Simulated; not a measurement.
# TiSe2 (CdI2 type), scan of one atom of the cell

TiSe$_{2}$ (CdI2 type)

```xyz
6
Lattice="7.0868 0.0000 0.0000 -1.7717 3.0687 0.0000 0.0000 0.0000 6.0755" Properties=species:S:1:pos:R:3 pbc="T T T"
Ti     0.0000     0.0000     0.0000
Ti     3.5434     0.0000     0.0000
Se     0.0000     2.0458     1.5212
Se     3.5434     2.0458     1.5212
Se     1.7717     1.0229     4.5542
Se     5.3151     1.0229     4.5542
```

In each cell atom 1 (Ti, nearest neighbour Se at 2.549 Å; its periodic images, 3.5 Å or more away, move with it) moves by s·(1.000, 0.000, 0.000) (along Cartesian x), the rest being held.

Computed with r2SCAN+rVV10 (plane waves to 500 eV, PAW, scalar-relativistic). k mesh 6×12×6 (Γ-centred), Fermi-Dirac smearing 0.05 eV. E stands for the smeared free energy. Stress and pressure are positive under compression. With partly filled bands, energies and forces of such displacements shift with the k mesh and the smearing. F∥ is the force on the atom along that direction. F⊥ is the part of the force across the line. TiSe2 is run without spin polarisation. TiSe2 was relaxed with its symmetry unable to fall. ΔE is measured from the undisplaced structure.

| s (Å) | ΔE (meV/cell) | F∥ (eV/Å) | P (GPa) | |F⊥| (eV/Å) |
|---|---|---|---|---|
| -0.250 | 235 | 1.998 | 1.1 | 0.742 |
| -0.200 | 147 | 1.522 | 0.7 | 0.626 |
| -0.150 | 81 | 1.104 | 0.4 | 0.489 |
| -0.100 | 36 | 0.722 | 0.2 | 0.335 |
| -0.050 | 9 | 0.357 | 0.0 | 0.170 |
| 0.000 | 0 | 0.000 | 0.0 | 0.000 |
| 0.050 | 9 | -0.357 | 0.0 | 0.170 |
| 0.100 | 36 | -0.722 | 0.2 | 0.335 |
| 0.150 | 81 | -1.104 | 0.4 | 0.489 |
| 0.200 | 147 | -1.522 | 0.7 | 0.626 |
| 0.250 | 235 | -1.998 | 1.1 | 0.742 |

Derived quantities:

- Energy at s = 0.250 Å = 235 meV/cell
- Force along the line at s = -0.250 Å = 2.00 eV/Å
- Symmetry of the curve = even: the same for both signs
- Shape of the curve = a single well with its minimum at or next to zero displacement
- Force constant k = d²E/ds² at s = 0 (finite differences) = 7.11 eV/Å²
- Harmonic estimate at the end of the scan = ½ks² = 222 meV/cell against the computed 235 meV/cell, so the well is stiffer than harmonic there

The 11 points together took roughly 70 core-minutes.

(A displaced cell: forces are minus the slopes of the energy, force constants its curvatures, and phonons follow from these.)
